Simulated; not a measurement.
Input file for the unnamed code:

Unnamed-code input:
```yaml
crystal:
  lattice:
    - [0.0, 2.7341284888, 2.7341284888]
    - [2.7341284888, 0.0, 2.7341284888]
    - [2.7341284888, 2.7341284888, 0.0]
  atoms:
    - { symbol: Ca, position: [0.0, 0.0, 0.0] }
    - { symbol: F, position: [0.75, 0.75, 0.75] }
    - { symbol: F, position: [0.25, 0.25, 0.25] }
kpoints:
  mp_grid: { grid: [7, 7, 7] }
  band_path:
    path:
      - [[0.0, 0.0, 0.0], [0.5, 0.0, 0.5], [0.625, 0.25, 0.625]]  # Γ-X-U
      - [[0.375, 0.375, 0.75], [0.0, 0.0, 0.0], [0.5, 0.5, 0.5], [0.5, 0.25, 0.75], [0.5, 0.0, 0.5]]  # K-Γ-L-W-X
      - [[0.0, 0.5, 0.5], [0.0, 0.0, 0.0]]
    npoints: 5
hamiltonian:
  xc: hse06
  pseudopotentials: { paw: { folder: ./paw }, kind: paw }
scf:
  n_extra_bands: 8
  occupations: { method: fixed }
checkpoint: { write: static.run }
output:
  forces: true
  stress: true
  eigenvalues: true
  dos:
    e_range: [-15.0, 12.0]
    de: 0.05
    projected: { site_lists: { cell: [Ca, F] } }
```

Output (shortened):

```
WARN output.stress: scf.convergence.dr2_threshold = 1e-7 eV (the SCF's general default) is looser than the 3e-10 eV advised for a printed stress (1e-10 eV for …
WARN output.stress: scf.exx.energy_threshold = 1e-6 eV is looser than the 3e-8 eV advised for a stress under a hybrid functional (1e-8 eV for each atom of the …
Pseudopotentials: kind: paw
Pseudopotential: Ca, paw, valence charge 10
Pseudopotential: F, paw, valence charge 7
Functional definition: HSE06
davidson cushion auto → on  (no smearing: the cushion is to keep the highest requested band from converging to the state above it …
Crystal: 3 atoms, lattice volume = 40.878 Å³
Basis set: ecut = 420 eV, 821 PW (Γ), exchange–correlation on 54×54×54 points (8 copies of the dense FFT grid, shifted against one another)
Bands: 20, of which v1, the nominal top of the filled ones, is band 12 counted from 1 (11 counted from 0)
Symmetry: 48 space group operations
Space group: Fm-3m (ITA 225), of the structure as read, at distance tolerance 3.4e-5 Å
k-points: 20 of 343
PAW frozen core: Ca, regenerated for the run's functional, and the local potential with it
PAW frozen core: F, regenerated for the run's functional, and the local potential with it
Initial density: superposition of atomic densities (chi_scale 0.1, normalization cell, long waves kept (reshape's long-wave potential 0.00 eV rms))
Initial wavefunctions: pseudopotential atomic-orbital guess
Eigensolver: davidson
Functional: x = pbe(κ = 0.804, μ = 0.2195149727645171), c = pbe(β = 0.06672455060314922), warm-up for x = pbe(κ = 0.804, μ = 0.2195149727645171) + 0.25 (exact …
SCF iter   1: F=—  HF=-3442.769197 eV  |F-HF|=—  |Δ(HF+E_count)|=         —  Δρ=1.58e-1  dr2=1.00e1  ethr=1.00e-1  ⟨swp⟩=5.4  Hψ=1582  notcnv=0
preconditioner: auto → none
SCF iter   2: F=—  HF=-3440.754483 eV  |F-HF|=—  |Δ(HF+E_count)|=    2.01e0  Δρ=1.15e-1  dr2=3.42e0  ethr=4.18e-2  ⟨swp⟩=4.0  Hψ=1196  notcnv=0
iter 3 solved again at ethr=4.25e-4 eV; its pass at ethr=1.42e-2 eV (dr2=1.02e-1 eV) is discarded
SCF iter   3: F=—  HF=-3439.781229 eV  |F-HF|=—  |Δ(HF+E_count)|=   9.73e-1  Δρ=1.55e-2  dr2=9.56e-2  ethr=4.25e-4  ⟨swp⟩=3.5  Hψ=1989  notcnv=0
SCF iter   4: F=—  HF=-3439.808656 eV  |F-HF|=—  |Δ(HF+E_count)|=   2.74e-2  Δρ=6.09e-3  dr2=9.37e-3  ethr=3.99e-4  ⟨swp⟩=3.0  Hψ=966  notcnv=0
SCF iter   5: F=-3439.815303 eV  HF=-3439.815828 eV  |F-HF|=5.25e-4  |Δ(HF+E_count)|=   7.17e-3  Δρ=1.40e-3  dr2=6.08e-4  ethr=3.91e-5  ⟨swp⟩=3.0  Hψ=1156  notcnv=0
SCF 1 stopped early in 5 iterations: F = -3439.815303 eV  dr2 = 6.08e-4
Crystal: 3 atoms, lattice volume = 40.878 Å³
Initial density: handed on by an earlier stage of this run
Initial wavefunctions: those handed on with the density
Functional: x = pbe(κ = 0.804, μ = 0.2195149727645171) + 0.25 (exact − pbe) at short range (hse, ω = 0.20786987370883472 Å⁻¹), c = pbe(β = 0.06672455060314922); HSE06 as pw.x's `hse` composes it (authors' and Libxc's form: `xc: wpbeh`)
Exchange kernel: α = 0.2500, screened, ω = 0.2079 Å⁻¹, Wigner–Seitz truncation, v(0) = 1046.8904 eV·Å³, q-mesh 7×7×7, nearest image of the exchange supercell L …
Frozen-core exchange: fock
SCF iter   1: F=—  HF=-3440.386144 eV  |F-HF|=—  |Δ(HF+E_count)|=         —  Δρ=1.10e-2  dr2=6.27e-2  ethr=2.53e-5  ⟨swp⟩=5.0  Hψ=1694  notcnv=0
preconditioner: auto → none
SCF iter   2: F=—  HF=-3440.366262 eV  |F-HF|=—  |Δ(HF+E_count)|=   1.99e-2  Δρ=3.20e-3  dr2=5.46e-3  ethr=2.53e-5  ⟨swp⟩=4.0  Hψ=1352  notcnv=0
SCF iter   3: F=—  HF=-3440.370275 eV  |F-HF|=—  |Δ(HF+E_count)|=   4.01e-3  Δρ=9.27e-4  dr2=4.16e-4  ethr=1.91e-5  ⟨swp⟩=3.0  Hψ=1134  notcnv=0
SCF iter   4: F=—  HF=-3440.370155 eV  |F-HF|=—  |Δ(HF+E_count)|=   1.21e-4  Δρ=3.27e-4  dr2=5.66e-5  ethr=1.30e-6  ⟨swp⟩=3.5  Hψ=1051  notcnv=0
SCF iter   5: F=—  HF=-3440.370230 eV  |F-HF|=—  |Δ(HF+E_count)|=   7.52e-5  Δρ=2.14e-4  dr2=7.78e-6  ethr=1.92e-7  ⟨swp⟩=4.0  Hψ=1120  notcnv=0
SCF iter   6: F=—  HF=-3440.370232 eV  |F-HF|=—  |Δ(HF+E_count)|=   1.68e-6  Δρ=1.72e-4  dr2=1.27e-5  ethr=3.00e-8  ⟨swp⟩=4.0  Hψ=1196  notcnv=0
SCF iter   7: F=-3440.370216 eV  HF=-3440.370227 eV  |F-HF|=1.05e-5  |Δ(HF+E_count)|=   5.05e-6  Δρ=9.38e-6  dr2=5.91e-7  ethr=3.00e-8  ⟨swp⟩=4.0  Hψ=1137  notcnv=0
SCF 2 stopped early in 7 iterations: F = -3440.370216 eV  dr2 = 5.91e-7
hybrid outer 1: dexx = +6.608e-3 eV, tail = 1.11e-5 eV
Crystal: 3 atoms, lattice volume = 40.878 Å³
Exchange kernel: α = 0.2500, screened, ω = 0.2079 Å⁻¹, Wigner–Seitz truncation, v(0) = 1046.8904 eV·Å³, q-mesh 7×7×7, nearest image of the exchange supercell L …
Frozen-core exchange: fock
SCF iter   1: F=—  HF=-3440.370373 eV  |F-HF|=—  |Δ(HF+E_count)|=         —  Δρ=6.29e-5  dr2=6.73e-7  ethr=2.32e-7  ⟨swp⟩=3.0  Hψ=1064  notcnv=0
preconditioner: auto → none
SCF iter   2: F=—  HF=-3440.370373 eV  |F-HF|=—  |Δ(HF+E_count)|=   3.32e-7  Δρ=4.47e-5  dr2=1.06e-6  ethr=2.10e-9  ⟨swp⟩=4.0  Hψ=1379  notcnv=0
SCF iter   3: F=—  HF=-3440.370373 eV  |F-HF|=—  |Δ(HF+E_count)|=   3.51e-7  Δρ=5.64e-6  dr2=2.34e-8  ethr=2.10e-9  ⟨swp⟩=4.0  Hψ=1200  notcnv=0
SCF iter   4: F=-3440.370373 eV  HF=-3440.370373 eV  |F-HF|=4.38e-9  |Δ(HF+E_count)|=   1.21e-7  Δρ=4.23e-6  dr2=5.26e-9  ethr=1.60e-11  ⟨swp⟩=4.2  Hψ=1395  notcnv=0
SCF 3 converged in 4 iterations: F = -3440.370373 eV  dr2 = 5.26e-9
  Residual-converged pass: ⟨swp⟩=2.0  Hψ=707  notcnv=0  max |occ|·‖R‖ = 2.3e-6 eV (tolerance 2.4e-6 eV)  dr2=5.26e-9  dr2_onsite=4.05e-10  max |Δocc| = 0.0e0
hybrid outer 2: dexx = +1.998e-7 eV, tail = 1.61e-8 eV, Δε = 7.59e-4 eV (about 2.96e-5 eV left of the loop's levels)
NSCF: frozen V_eff on 38 k-points
hybrid SCF converged: 2 outer / 11 inner (+5 warm-up), last move |dexx| = 2.00e-7 eV, tail = 1.61e-8 eV
Stability not checked (fock_operator)
Free energy (F): -3440.370373 eV
Frozen-core exchange: fock
Harris-Foulkes:  -3440.370373 eV  (|F-HF|=4.38e-9)
Internal energy: -3440.370373 eV  (E = F + TS)
E sigma→0 (E₀):  -3440.370373 eV
Fermi energy:    1.658071 eV
--- Per-component energies (eV) ---
  E_band       = -240.116196
  E_kinetic    = 655.297621
  E_local      = -1805.627631  (includes V_loc(G=0)·N_el)
  E_nonlocal   = 261.166040
  E_hartree    = 641.470577
  E_xc         = -227.219476
  E_vxc        = -284.901084  (∫ρ·V_xc dr)
  E_exx        = -82.424310  (= α·E_x^exact, valence–valence)
  E_paw        = -1251.300592  (= ΣΔE_a)
  E_vpaw       = -184.143654  (= ΣTr[D̂ρ^β])
  E_aug_tail   = 0.001398  (compensation charges beyond the density's cutoff)
  E_ewald      = -1631.521378
  E_core_change = -0.212621  (= ΣΔE_core)
  E_smearing   =  0.000000  (= −TS)
  E_closure    =  0.000000  (closes the sum)
  Σ components = -3440.370373   (vs F -3440.370373, Δ=0.00e0)
  [band-id]    e_kinetic+e_local+e_nonlocal+2·e_hartree+e_vxc+2·e_exx+e_vpaw+e_augmentation_tail = -240.114777   (vs E_band -240.116196, Δ=1.42e-3)
--- Forces (eV/Å), atoms counted from 1 ---
  atom   1  Ca     0.00000000     0.00000000     0.00000000
  atom   2  F      0.00000000     0.00000000     0.00000000
  atom   3  F      0.00000000     0.00000000     0.00000000
  max |Σ_I F_I| component: 6.94e-18 eV/Å
--- Stress (GPa, compression-positive) ---
        0.006511       0.000000       0.000000
        0.000000       0.006511       0.000000
        0.000000       0.000000       0.006511
  P = ⅓ Tr σ = 0.0065 GPa (0.065 kbar)
  The stress holds the Pulay correction. Without it, at fixed plane waves, as pw.x and ABINIT print it: P = -0.1076 GPa
  The stress includes no estimate of the error left by incomplete SCF convergence: none is made under a hybrid functional.
--- Band table (eV; the first three rows and the last of 20) ---
  k-point 0: bands = ["-36.3797", "-19.8333", "-19.0429", "-15.8449", "-15.8449", "-15.8449", "-0.4926", "-0.4926", "-0.4926", "1.4219", "1.4219", "1.4219", "11.0340", "13.4815", "13.4815", "15.7357", "15.7357", "15.7357", "20.8211", "20.8211"]
  k-point 1: bands = ["-36.3732", "-19.8667", "-19.0950", "-15.8538", "-15.8538", "-15.7737", "-0.3983", "-0.3983", "-0.3249", "1.1957", "1.3278", "1.3278", "11.5508", "13.5215", "13.5215", "15.5288", "15.6800", "15.6800", "19.9479", "21.2853"]
  k-point 2: bands = ["-36.3585", "-19.9039", "-19.2562", "-15.8735", "-15.8735", "-15.6016", "-0.1590", "-0.1590", "0.0423", "0.7504", "1.0953", "1.0953", "12.6751", "13.6146", "13.6146", "15.2183", "15.5555", "15.5555", "18.5554", "22.4793"]
  k-point 19: bands = ["-36.3343", "-19.8003", "-19.6855", "-15.9513", "-15.6496", "-15.5131", "-0.6941", "-0.3889", "0.4299", "0.7428", "1.3596", "1.5590", "12.5030", "14.1030", "14.1873", "14.4692", "15.3868", "18.1801", "19.4201", "19.4850"]
  band table: 20 of 20 bands, residual norms ≤ 1.0e-3 eV
```

Cost: around 5 core-minutes (rough) on shared cores.

The cell was relaxed with HSE06 under the symmetry of its start.

Potentials: the earlier of the program's two PAW sets. The files were generated under PBE; for other functionals the program regenerates the frozen cores, and for LDA and PBEsol the local potential too.

The unnamed code is a plane-wave DFT program.
